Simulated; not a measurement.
NbSiO (P4/nmm), relaxed and computed with several functionals (plane waves, PAW).

```tsv
functional	a (Å)	c (Å)	V (Å³/atom)	ΔH_f (eV/atom)	B₀ by P(V) fit (GPa)
PBE	3.282	6.940	12.46	-1.08	188
PBEsol	3.245	6.880	12.08	-1.15	204
r²SCAN	3.267	6.894	12.26	-1.21	203
```

Typed or built starts, not in the databases checked: NbSiO, P4/nmm (Nb on 2c, Si on 2a, O on 2c). Began spin-polarised and lost the moments: NbSiO, P4/nmm (Nb on 2c, Si on 2a, O on 2c) with PBE; NbSiO, P4/nmm (Nb on 2c, Si on 2a, O on 2c) with PBEsol; NbSiO, P4/nmm (Nb on 2c, Si on 2a, O on 2c) with r²SCAN. All cells were relaxed under the symmetry of their starts (and spin orders); stability against distortions was not tested throughout. Spin–orbit coupling is left out wherever it is not named.

Potentials: the later of the program's two PAW sets.

The program is a plane-wave DFT code.

Formation energies count from the lowest solids of the elements computed at the same level, not from gases.
